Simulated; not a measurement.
AgRhO₂:
```cif
data_Ag3O6Rh3
_chemical_formula_sum 'Ag3 Rh3 O6'
_space_group_name_H-M_alt 'R-3m :H'
_space_group_IT_number 166
_space_group_name_Hall '-R 3 2"'
_cell_length_a 3.10593
_cell_length_b 3.10593
_cell_length_c 18.85335
_cell_angle_alpha 90.000
_cell_angle_beta 90.000
_cell_angle_gamma 120.000
loop_
_atom_site_label
_atom_site_type_symbol
_atom_site_symmetry_multiplicity
_atom_site_Wyckoff_symbol
_atom_site_fract_x
_atom_site_fract_y
_atom_site_fract_z
_atom_site_occupancy
Ag1 Ag 3 a 0.00000 0.00000 0.00000 1
Rh1 Rh 3 b 0.00000 0.00000 0.50000 1
O1 O 6 c 0.00000 0.00000 0.11327 1
```
(The calculation used a cell of 4 atoms; values per cell refer to that cell.)

Relaxed at zero pressure with plane-wave PAW PBE.

**Question.** The volume is lowered by 9 % and shape and atoms relax at that volume. What pressure results, and how do the axes share the change?

**Answer.** 16.3 GPa; a -3.9 %, b -3.9 %, c -1.4 %; the energy rises by 55 meV/atom.

**Question.** The gap sampled on the k-mesh is 0.46 eV before. And after?

**Answer.** 0.54 eV.

**Question.** Give the new structure.

**Answer.** 
Space group R-3m, hexagonal axes (No. 166); a = b = 2.9837 Å, c = 18.5905 Å, α = β = 90.00°, γ = 120.00°

```
atom  site  symmetry       x       y       z
----  ----  --------  ------  ------  ------
Ag      3a       -3m  0.0000  0.0000  0.0000
Rh      3b       -3m  0.0000  0.0000  0.5000
O       6c        3m  0.0000  0.0000  0.1109
```

The phase is kept; no other phase was compared at this pressure.

The workflow started from a Materials Project entry (that database holds measured and hypothetical structures alike); the Crystallography Open Database copy checked does not list it. Its standing as an ambient phase is unchecked. The PBE relaxation kept the symmetry of its start; whether a distortion lowers the energy is not shown. No spin polarisation was allowed. Scalar-relativistic: spin–orbit coupling is off unless named, which matters more the heavier the elements.

Potentials: the later of the program's two PAW sets.
